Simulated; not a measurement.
One crystal and one scan (frozen-phonon scan) at two levels, PBE (plane waves to 420 eV, PAW, scalar-relativistic) and PBEsol (plane waves to 420 eV, PAW, scalar-relativistic), each from its own relaxed cell and on its own mesh. The cell shown is that of PBE.

Relaxed YN (rock salt):

```
YN
1.0
    0.00000     2.45292     2.45292
    2.45292     0.00000     2.45292
    2.45292     2.45292     0.00000
Y N
1 1
Direct
  0.50000   0.50000   0.50000
  0.00000   0.00000   0.00000
```

The atoms are displaced by Q × the pattern below (from a DFPT mode at Γ, largest move 1; Q in Å), at fixed cell. It is one choice among 3 degenerate patterns.

```json
[
 {"atom": "Y1", "x": "0.000", "y": "0.000", "z": "0.158"},
 {"atom": "N2", "x": "0.000", "y": "0.000", "z": "-1.000"}
]
```

The relaxation of YN began in Pnma and ended in this group. YN is run without spin polarisation. YN was relaxed with its symmetry unable to fall. Both scans cover Q from -0.180 to 0.180 Å.

ΔE (meV/cell), each from the undisplaced structure of its own level:

| Q (Å) | PBE | PBEsol |
|---|---|---|
| -0.180 | 57.8 | 66.8 |
| -0.150 | 35.4 | 40.9 |
| -0.120 | 19.8 | 22.8 |
| -0.090 | 9.6 | withheld |
| -0.060 | 3.7 | 4.2 |
| -0.030 | 0.8 | 0.9 |
| 0.000 | 0.0 | 0.0 |
| 0.030 | 0.8 | 0.9 |
| 0.060 | 3.7 | 4.2 |
| 0.090 | 9.6 | withheld |
| 0.120 | 19.8 | 22.8 |
| 0.150 | 35.4 | 40.9 |
| 0.180 | 57.8 | 66.8 |

Estimate the PBEsol value at 0.090 from the PBE value there and the ratio of the two levels in the two nearest given rows on that side of the minimum.

At 0.060 and 0.120 the ratio PBEsol/PBE averages 1.143, which gives 1.143 × 9.6 = 11.0 meV/cell. The calculation gives 11.0 meV/cell, +14.6 % against PBE.

(For displaced atoms, the force is minus the slope of the energy, and its curvature is a force constant, which sets phonon frequencies.)
